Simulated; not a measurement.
Values for one crystal, relaxed and computed with plane-wave PAW HSE06; other levels are named.

* **Volume per atom**: 14.54 Å³
* **Band gap**: 1.08 eV (indirect)
* **Valence-band maximum**: at Γ
* **Conduction-band minimum**: at X (3 equivalent valleys)
* **Smallest direct gap on the standard path**: 1.54 eV
* **Bulk modulus (Birch–Murnaghan fit)**: 172 GPa
* **Pressure derivative B′**: 4.2

Problem. Pick the material that matches.
A) ZrO2, P4_2/nmc (Zr on 2a, O on 4d)
B) Al2O3, corundum
C) YN, rock salt
D) MnS, nearly rock salt

Solution. C, YN, rock salt

Space group Fm-3m (rock salt). The cell was relaxed with HSE06 under the symmetry of its start. No spin polarisation was allowed. The hybrid was solved on a coarse mesh, the path and, where they were found, the r²SCAN edge points; its band edges are the extreme levels among these. Spin–orbit coupling is left out wherever it is not named.

Potentials: the later of the program's two PAW sets.
